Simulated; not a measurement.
## K₂MgCl₄ in 8 trial structures

K₂MgCl₄ was placed in 8 structures, taken from a database of computed structures, borrowed from other compounds or built from prototypes, and relaxed with PBEsol and then r2SCAN+rVV10, symmetry kept. Energies are static, from a final single point; gaps are the least over its mesh and special points. Computed values for non-magnetic cells; some structures come from databases, others from prototypes and may be hypothetical.

```
                         start  ends in  volume (Å³/atom)  energy, r2SCAN+rVV10 (meV/atom)  gap, r2SCAN+rVV10 (eV)    shaken (PBEsol)
database cell I4/mmm (7 atoms)   I4/mmm             26.55                                0                    5.69  returns (7 atoms)
         Cu2WS4 type (No. 111)    P-42m             35.09                              146                    5.14       falls 63 meV
        K2PdCl4 type (No. 123)   P4/mmm             29.70                              139                    4.21      falls 100 meV
         Ti2NiS4 type (No. 12)     C2/m             24.72                               10                    5.73  returns (7 atoms)
        Cu2HgI4 type (No. 111)    P-42m             35.05                              122                    5.52       falls 42 meV
        Cu2HgI4 type (No. 121)    I-42m             38.09                              128                    5.63  returns (7 atoms)
          Zr2FeS4 type (No. 8)     C2/m             26.50                               45                    5.33  returns (7 atoms)
         Al2ZnS4 type (No. 82)      I-4             39.96                              156                    5.46  returns (7 atoms)
```
Energies count from the lowest cell; the last column tells what a randomly displaced small cell does when relaxed without symmetry, which tests only the distortions that fit it.

Of the symmetric cells the lowest is the one started from database cell I4/mmm (7 atoms), which ends in I4/mmm (No. 139), 10 meV an atom below the next (Ti2NiS4 type (No. 12)). Other structures, not tried here, could lie lower.

The cells shaken are PBEsol's, whose volumes can differ from those tabled by ten per cent. The falls are PBEsol's, in meV an atom on the shaken cell's own mesh; a cell that falls isn't a minimum, and its place in the table may change once it distorts.

The cells in order of energy (the first three):
- database cell I4/mmm (7 atoms): I4/mmm, 26.55 Å³ an atom. Around K lie 9 Cl at 3.06–3.48 Å; around Mg lie 6 Cl at 2.45–2.50 Å; around Cl lie 1 Mg at 2.50 Å and 5 K at 3.06–3.48 Å; around Cl lie 2 Mg at 2.45 Å and 4 K at 3.29 Å.
- Ti2NiS4 type (No. 12): C2/m, 24.72 Å³ an atom. K is surrounded by 8 Cl at 3.11–3.55 Å; Mg is surrounded by 6 Cl at 2.47–2.55 Å; Cl is surrounded by 1 Mg at 2.47 Å and 5 K at 3.12–3.55 Å; Cl is surrounded by 2 Mg at 2.55 Å and 3 K at 3.11–3.14 Å.
- Zr2FeS4 type (No. 8): C2/m, 26.50 Å³ an atom. K has 6 Cl at 3.03–3.12 Å; Mg has 6 Cl at 2.47–2.57 Å; Cl has 2 Mg at 2.57 Å and 3 K at 3.10–3.12 Å; Cl has 1 Mg at 2.47 Å and 3 K at 3.03–3.11 Å.

The lowest symmetric cell:
```
K Mg Cl
1.0
    -2.44817    2.44817    7.75266
     2.44817   -2.44817    7.75266
     2.44817    2.44817   -7.75266
K Mg Cl
2 1 4
Direct
  0.64159 0.64159 0.00000
  0.35841 0.35841 0.00000
  0.00000 0.00000 0.00000
  0.83893 0.83893 0.00000
  0.16107 0.16107 0.00000
  0.50000 0.00000 0.50000
  0.00000 0.50000 0.50000
```

For some runs the program warns that the potential is rough where the density is thin, which bears on the empty states there.

Wall-clock times with 7 atoms in the input: r2SCAN+rVV10 single point (8 runs), 6.7 to 37 s each; PBEsol relaxation (16 runs), 7.6 s to 2.9 min each; r2SCAN+rVV10 relaxation (8 runs), 19 s to 3.6 min each. They ran on 4 threads of various AMD EPYC, Arm Neoverse and Intel Xeon processors. Launch command: `dft run input.yaml --threads 4 --pin off --max-ram 4608MiB --backend cpu --events-out ev --progress --plain --runs-dir out`. This isn't a like-for-like benchmark. The hosts were shared, so the times are rough. The program was a development build.
